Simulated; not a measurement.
In PBE (plane waves, PAW), TiO2 in the orthorhombic phase (Pnma; Ti on 4c, O on 4c, O on 4c) relaxes to a = 5.975 Å, b = 3.771 Å, c = 9.045 Å. O on 4c has 2 nearest neighbours from 1.78 Å (linear). Its formation energy from the elements is -3.02 eV/atom, with no fitted shifts.

It is gapped at this level: 2.95 eV (indirect). HSE06 on the same cell gives 4.53 eV. Electrons at the band edge weigh 1.5, 1.7, 7.2 mₑ (principal values). The hole mass is 1.6, 5.9, 6.8 mₑ (principal values).

Born charges are Ti +5.42, O -2.73 to -2.69 e. The phonon dispersion is stable (no imaginary branch). Without the LO–TO term the highest mode at Γ lies at 981 cm⁻¹. Bader charges are Ti +2.24, O -1.17 to -1.07 e.

The workflow started from a Materials Project entry (that database holds measured and hypothetical structures alike); the Crystallography Open Database files this formula in space group No. 62, but the cells were not matched. It is not the phase usual at ambient conditions (space group No. 61, 136, 141). The PBE relaxation kept the symmetry of its start. The run is not spin-polarised. The references are the lowest solids computed at this level, not always the standard phases (solids in place of the gases).

Potentials: the later of the program's two PAW sets.
